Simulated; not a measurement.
Input for the program (plane-wave DFT, PAW):

```yaml
crystal:
  lattice:
    - [6.23637576, 0.0, 0.0]
    - [-3.11818788, 5.4008598357, 0.0]
    - [0.0, 0.0, 4.0876197921]
  atoms:
    - { symbol: Tl, position: [0.5, 0.0, 0.0] }
    - { symbol: Tl, position: [0.5, 0.5, 0.0] }
    - { symbol: Tl, position: [0.0, 0.5, 0.0] }
    - { symbol: Pt, position: [0.0, 0.0, 0.0] }
    - { symbol: Pt, position: [0.3333333333, 0.6666666667, 0.5] }
    - { symbol: Pt, position: [0.6666666667, 0.3333333333, 0.5] }
basis:
  ecutwfc: 420
kpoints:
  mp_grid: { grid: [6, 6, 10] }
hamiltonian:
  xc: pbesol
scf:
  occupations: { method: gaussian, width: 0.1 }
output:
  forces: true
  stress: true
  eigenvalues: true
relax:
  adjacent_minimum: "off"
  f_tol: 0.005
  max_steps: 80
  cell: { stress_tol: 0.05 }
```

Launched with
```bash
dft run input.yaml --threads 1 --pin off --max-ram 2560MiB --backend cpu --events-out ev --progress --plain --runs-dir out
```

Theory: DFT PBEsol, scalar-relativistic, plane waves, PAW.

From the run's log, abridged (final results; tables in files aren't shown):

```
SCF 5 converged in 4 iterations: F = -71034.954793 eV  dr2 = 3.47e-11
SCF converged after 4 iterations
Free energy (F): -71034.954793 eV
Harris-Foulkes:  -71034.954793 eV  (|F-HF|=1.46e-11)
Internal energy: -71034.935883 eV  (E = F + TS)
E sigma→0 (E₀):  -71034.945338 eV
Entropy (-TS):   -0.018910 eV (-3.152 meV/atom)
Fermi energy:    13.083433 eV
--- Per-component energies (eV) ---
  E_band       = -760.957677
  E_kinetic    = 2932.613621
  E_local      = -9426.112564  (includes V_loc(G=0)·N_el)
  E_nonlocal   = 1573.291017
  E_hartree    = 3602.946481
  E_xc         = -1461.171569
  E_vxc        = -1326.850605  (∫ρ·V_xc dr)
  E_paw        = -58018.047503  (= ΣΔE_a)
  E_vpaw       = -1719.792847  (= ΣTr[D̂ρ^β])
  E_aug_tail   = 0.000646  (compensation charges beyond the density's cutoff)
  E_ewald      = -10239.431750
  E_core_change = 0.975739  (= ΣΔE_core)
  E_smearing   = -0.018910  (= −TS)
--- Forces (eV/Å), atoms counted from 1 ---
  atom   1  Tl     0.00000000     0.00000000     0.00000000
  atom   2  Tl     0.00000000     0.00000000     0.00000000
  atom   3  Tl     0.00000000     0.00000000     0.00000000
  atom   4  Pt     0.00000000     0.00000000     0.00000000
  atom   5  Pt     0.00000000     0.00000000     0.00000000
  atom   6  Pt     0.00000000     0.00000000     0.00000000
--- Stress (GPa, compression-positive) ---
        0.001259       0.000000       0.000000
        0.000000       0.001259       0.000000
        0.000000       0.000000       0.000057
  P = ⅓ Tr σ = 0.0009 GPa (0.009 kbar)
--- Band table (eV; the first three rows and the last of 42) ---
  k-point 0: bands = ["-84.7544", "-84.7541", "-83.5515", "-39.2139", "-39.2130", "-38.8927", "-38.8927", "-38.8849", "-38.8849", "-37.8592", "-37.8592", "-37.6102", "0.3549", "1.0413", "1.0413", "1.1411", "1.2962", "1.2962", "1.3215", "1.6780", "1.6780", "1.8138", "1.8138", "1.9253", "1.9253", "1.9487", "2.3117", "3.0517", "7.0267", "7.6688", "7.6688", "9.5459", "9.5459", "10.0341", "10.0341", "10.1992", "11.1726", "11.1726", "11.2486", "11.2486", "11.8315", "12.0559", "12.1907", "12.1907", "12.6598", "12.6598", "12.7978", "12.7978", "13.0438", "13.9336", "18.2911", "20.4224", "20.4286", "20.4286", "21.1154", "21.4819"]
  k-point 1: bands = ["-84.7544", "-84.7541", "-83.5515", "-39.2139", "-39.2134", "-38.8926", "-38.8926", "-38.8850", "-38.8850", "-37.8592", "-37.8592", "-37.6104", "0.3843", "1.0425", "1.0425", "1.0957", "1.3140", "1.3140", "1.3418", "1.6808", "1.6808", "1.8052", "1.8052", "1.9316", "1.9316", "1.9454", "2.3118", "3.1371", "7.2140", "7.6040", "7.6040", "9.6528", "9.6528", "10.0550", "10.0550", "10.1572", "10.9636", "10.9636", "11.2711", "11.2711", "11.8510", "12.0549", "12.1617", "12.1617", "12.6840", "12.6840", "12.6911", "13.0148", "13.0148", "13.5769", "19.2525", "19.5421", "19.7026", "19.7026", "20.5123", "20.5240"]
  k-point 2: bands = ["-84.7544", "-84.7541", "-83.5515", "-39.2144", "-39.2139", "-38.8923", "-38.8923", "-38.8851", "-38.8851", "-37.8592", "-37.8592", "-37.6107", "0.4603", "0.9836", "1.0441", "1.0441", "1.3608", "1.3608", "1.3916", "1.6877", "1.6877", "1.7835", "1.7835", "1.9366", "1.9506", "1.9506", "2.3122", "3.3994", "7.4666", "7.4666", "7.7458", "9.8693", "9.8693", "9.9728", "10.0014", "10.0014", "10.6835", "10.6835", "11.2749", "11.3690", "11.3690", "12.0312", "12.1165", "12.1165", "12.2158", "12.7763", "12.7763", "13.3903", "13.3903", "13.5139", "17.6798", "18.0699", "18.0699", "19.8600", "20.4639", "20.4639"]
  k-point 41: bands = ["-84.7542", "-84.7542", "-83.5515", "-39.2156", "-39.2156", "-38.8921", "-38.8886", "-38.8886", "-38.8850", "-37.8592", "-37.8592", "-37.6117", "1.1137", "1.1137", "1.2089", "1.2243", "1.2243", "1.5960", "1.6071", "1.6071", "1.6200", "1.6998", "1.7731", "1.7731", "1.7880", "1.7880", "1.9328", "5.6082", "5.6082", "6.3235", "9.0243", "9.0243", "9.8654", "9.8654", "9.9564", "10.0529", "10.6536", "10.6536", "11.1478", "11.1478", "11.2810", "11.3790", "11.5981", "11.5981", "12.3890", "12.3890", "12.8790", "13.0482", "14.2806", "16.2813", "16.2813", "17.9331", "18.5362", "18.5362", "19.3469", "19.3469"]
--- Relaxed structure (4 steps of the walk, 4 accepted, 1 SCFs on fresh bases) ---
  F+E_penalty+E_count = -71034.95479283 eV   max|allowed force component| = 3.701e-17 eV/Å   (the final SCF, on the basis selected at the relaxed cell)
  cell:  # Å, volume = 137.8824 Å³
    - [6.25794819, 0.0, 0.0]
    - [-3.12897409, 5.41954211, 0.0]
    - [0.0, 0.0, 4.06550335]
  atoms:
    - { symbol: Tl, position: [0.5, 0.0, 0.0] }
    - { symbol: Tl, position: [0.5, 0.5, 0.0] }
    - { symbol: Tl, position: [0.0, 0.5, 0.0] }
    - { symbol: Pt, position: [0.0, 0.0, 0.0] }
    - { symbol: Pt, position: [0.33333333, 0.66666666, 0.49999999] }
    - { symbol: Pt, position: [0.66666666, 0.33333333, 0.49999999] }
```

The relaxation met its thresholds.

The run took 93 s on 1 thread of Arm Neoverse V1, on a shared host, peak memory 0.53 GiB.

Spin–orbit coupling is left out, which can shift energies with elements as heavy as these.